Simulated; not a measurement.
Polymorphs of GaN, each relaxed with r²SCAN (plane waves, PAW):

A: rock salt (Fm-3m)
a = b = c = 4.2173 Å, α = β = γ = 90.00°

```tsv
atom	site	symmetry	x	y	z
Ga	4a	m-3m	0.0000	0.0000	0.0000
N	4b	m-3m	0.5000	0.5000	0.5000
```

B: zinc blende (F-43m)
a = b = c = 4.4981 Å, α = β = γ = 90.00°

| atom | site | symmetry | x | y | z |
|---|---|---|---|---|---|
| Ga | 4a | -43m | 0.0000 | 0.0000 | 0.0000 |
| N | 4d | -43m | 0.7500 | 0.7500 | 0.7500 |

### Question
Order them by energy per atom at 0 K (lowest first) at the level r²SCAN.

### Answer
B (+0 meV/atom), A (+468 meV/atom)

### Question
Give each one's gap.

### Answer
A 1.17 eV; B 2.17 eV.

Neither is the usual ambient phase of GaN, which is wurtzite (not among these candidates). All cells were relaxed under the symmetry of their starts (and spin orders); stability against distortions was not tested throughout. Scalar-relativistic: spin–orbit coupling is off unless named, which matters more the heavier the elements.

Energies hold the estimated change up to a 700 eV cutoff; steps of a few meV lie near the error of the meshes.

Potentials: the earlier of the program's two PAW sets.
